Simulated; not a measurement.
NbIr (L1₀ or tetragonal B2, space group No. 123) under volume change, DFT-PBE with PAW potentials, shape and atoms relaxed at each volume.

```json
[
 {"V (Å³/atom)": "14.611", "E − E(relaxed) (meV/atom)": "124.1", "P (GPa)": "29.96"},
 {"V (Å³/atom)": "15.093", "E − E(relaxed) (meV/atom)": "52.1", "P (GPa)": "18.31"},
 {"V (Å³/atom)": "15.575", "E − E(relaxed) (meV/atom)": "12.3", "P (GPa)": "8.41"},
 {"V (Å³/atom)": "16.056", "E − E(relaxed) (meV/atom)": "0.0", "P (GPa)": "0.00"},
 {"V (Å³/atom)": "16.538", "E − E(relaxed) (meV/atom)": "11.0", "P (GPa)": "-7.14"},
 {"V (Å³/atom)": "17.020", "E − E(relaxed) (meV/atom)": "41.8", "P (GPa)": "-13.18"},
 {"V (Å³/atom)": "17.501", "E − E(relaxed) (meV/atom)": "89.4", "P (GPa)": "-18.29"}
]
```

Q: What does a third-order Birch–Murnaghan fit give for V₀, B₀ and B′?

A: V₀ = 16.06 Å³/atom, B₀ = 257 GPa, B′ = 4.5.

Space group P4/mmm (L1₀ or tetragonal B2). The workflow started from an entry of the Crystallography Open Database (COD). Whether it is the stable phase at ambient conditions was not checked. The cell was relaxed with PBE under the symmetry of its start; its stability against distortions is not shown here. The run is not spin-polarised. Scalar-relativistic: spin–orbit coupling is off unless named, which matters more the heavier the elements.

Potentials: the later of the program's two PAW sets.
